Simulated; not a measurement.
C in space group Ibam (No. 72; C on 8j, C on 4a) at seven volumes, the unnamed program at the PBEsol level (PAW), shape and atoms relaxed at each. One row is withheld.

```json
[
 {"V (Å³/atom)": "5.146", "P (GPa)": "44.00", "gap on the k-mesh (eV)": "2.45"},
 {"V (Å³/atom)": "5.316", "P (GPa)": "27.16", "gap on the k-mesh (eV)": "2.55"},
 {"V (Å³/atom)": "5.486", "P (GPa)": "12.60", "gap on the k-mesh (eV)": "2.64"},
 {"V (Å³/atom)": "5.655", "P (GPa)": "0.01", "gap on the k-mesh (eV)": "2.72"},
 {"V (Å³/atom)": "5.825", "P (GPa)": "?", "gap on the k-mesh (eV)": "?"},
 {"V (Å³/atom)": "5.994", "P (GPa)": "-20.29", "gap on the k-mesh (eV)": "2.85"},
 {"V (Å³/atom)": "6.164", "P (GPa)": "-28.39", "gap on the k-mesh (eV)": "2.91"}
]
```

Problem. Fit the shown pressures and predict the withheld one.

Solution. P = (3/2)B₀(x^(7/2) − x^(5/2))[1 + (3/4)(B′ − 4)(x − 1)] with x = (V₀/V)^(2/3). Least squares on the six rows gives V₀ = 5.656 Å³/atom, B₀ = 389 GPa, B′ = 3.82. At V = 5.825, x = 0.9806 and P = -10.83 GPa. The run itself gave -10.88 GPa.

Problem. Do the same for the gap.

Solution. A parabola in y = ln(V/V₀) gives E_g = 2.72 + (2.5)y + (-4)y² eV; at y = 0.0294 that is 2.79 eV. The run gave 2.78 eV.

The start of the workflow was typed in or built on a structure type; neither database checked (COD, Materials Project) lists it. It is not the phase usual at ambient conditions (space group No. 194, 227). Symmetry was held in the PBEsol relaxation; its stability against distortions is not shown here. The volume moved by 18 % from the start of the relaxation.

Potentials: the earlier of the program's two PAW sets. The files were generated under PBE; for other functionals the program regenerates the frozen cores, and for LDA and PBEsol the local potential too.
